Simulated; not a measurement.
CaF2:
```yaml
crystal:
  lattice:
    - [5.92739, 0.00000, 0.00000]
    - [0.00000, 3.56292, 0.00000]
    - [0.00000, 0.00000, 6.97163]
  atoms:
    - { symbol: Ca, position: [0.24917, 0.25000, 0.88892] }
    - { symbol: Ca, position: [0.75083, 0.75000, 0.11108] }
    - { symbol: Ca, position: [0.25083, 0.75000, 0.38892] }
    - { symbol: Ca, position: [0.74917, 0.25000, 0.61108] }
    - { symbol: F, position: [0.47890, 0.25000, 0.16456] }
    - { symbol: F, position: [0.52110, 0.75000, 0.83544] }
    - { symbol: F, position: [0.02110, 0.75000, 0.66456] }
    - { symbol: F, position: [0.97890, 0.25000, 0.33544] }
    - { symbol: F, position: [0.64269, 0.75000, 0.42611] }
    - { symbol: F, position: [0.35731, 0.25000, 0.57389] }
    - { symbol: F, position: [0.85731, 0.25000, 0.92611] }
    - { symbol: F, position: [0.14269, 0.75000, 0.07389] }
```

Relaxed with r²SCAN.

Give the optical modes at the zone centre with their infrared activity from DFPT, the unnamed program at the r²SCAN level (PAW).

Transverse frequencies, without the LO–TO term; a row sums one degenerate level.

| ω (cm⁻¹) | degeneracy | IR ((D/Å)²/amu) | activity | symmetry |
|---|---|---|---|---|
| 89 | 1 | 0.00 | IR-inactive | Au |
| 117 | 1 | 3.48 | IR | B1u |
| 135 | 1 | 5.77 | IR | B3u |
| 136 | 1 | 0.00 | IR-inactive | B3g |
| 137 | 1 | 0.00 | IR-inactive | Ag |
| 156 | 1 | 0.00 | IR-inactive | B1g |
| 205 | 1 | 19.36 | IR | B2u |
| 206 | 1 | 0.00 | IR-inactive | Au |
| 208 | 1 | 0.00 | IR-inactive | B2g |
| 215 | 1 | 0.00 | IR-inactive | Ag |
| 218 | 1 | 0.00 | IR-inactive | B1g |
| 221 | 1 | 0.00 | IR-inactive | Ag |
| 238 | 1 | 0.00 | IR-inactive | B3g |
| 242 | 1 | 3.11 | IR | B1u |
| 246 | 1 | 0.00 | IR-inactive | Ag |
| 247 | 1 | 17.01 | IR | B3u |
| 260 | 1 | 12.13 | IR | B1u |
| 267 | 1 | 0.00 | IR-inactive | B2g |
| 291 | 1 | 3.31 | IR | B3u |
| 292 | 1 | 0.00 | IR-inactive | B2g |
| 307 | 1 | 0.00 | IR-inactive | Au |
| 312 | 1 | 0.09 | IR | B3u |
| 322 | 1 | 0.00 | IR-inactive | B2g |
| 325 | 1 | 7.33 | IR | B2u |
| 347 | 1 | 0.00 | IR-inactive | Ag |
| 353 | 1 | 0.00 | IR-inactive | B3g |
| 356 | 1 | 2.62 | IR | B1u |
| 356 | 1 | 0.00 | IR-inactive | Ag |
| 356 | 1 | 0.00 | IR-inactive | B2g |
| 359 | 1 | 0.00 | IR-inactive | B1g |
| 371 | 1 | 6.09 | IR | B1u |
| 399 | 1 | 0.00 | IR-inactive | B2g |
| 426 | 1 | 0.23 | IR | B3u |

How high does the top mode go among those that the LO–TO term moves?

475 cm⁻¹ for q along x, 481 cm⁻¹ for q along y, 511 cm⁻¹ for q along z.

Space group Pnma. The workflow started from a Materials Project entry (that database holds measured and hypothetical structures alike); the Crystallography Open Database copy checked does not list it. It is not the phase usual at ambient conditions (space group No. 225). The cell was relaxed with r²SCAN under the symmetry of its start; of distortions, only those at the zone centre were tested.

Potentials: the later of the program's two PAW sets.
